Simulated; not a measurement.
BeTe:
```xyz
2
Lattice="0.0000 2.8286 2.8286 2.8286 0.0000 2.8286 2.8286 2.8286 0.0000" Properties=species:S:1:pos:R:3 pbc="T T T"
Be     4.2429     4.2429     4.2429
Te     2.8286     2.8286     2.8286
```

Relaxed with r²SCAN.

Problem. Give charges and volumes of the independent atoms from Bader basins, r²SCAN (plane waves, PAW).

Solution. 

| atom | Bader charge (e) | Bader volume (Å³) |
|---|---|---|
| Be1 | +1.55 | 3.0 |
| Te2 | -1.55 | 42.2 |

Space group F-43m (zinc blende). The r²SCAN relaxation started from a rhombohedral α-GeTe-type cell and ended in this cubic one; of distortions, only those at the zone centre were tested. The volume moved by 29 % from the start of the relaxation. Spin–orbit coupling is left out wherever it is not named.

Potentials: the later of the program's two PAW sets.
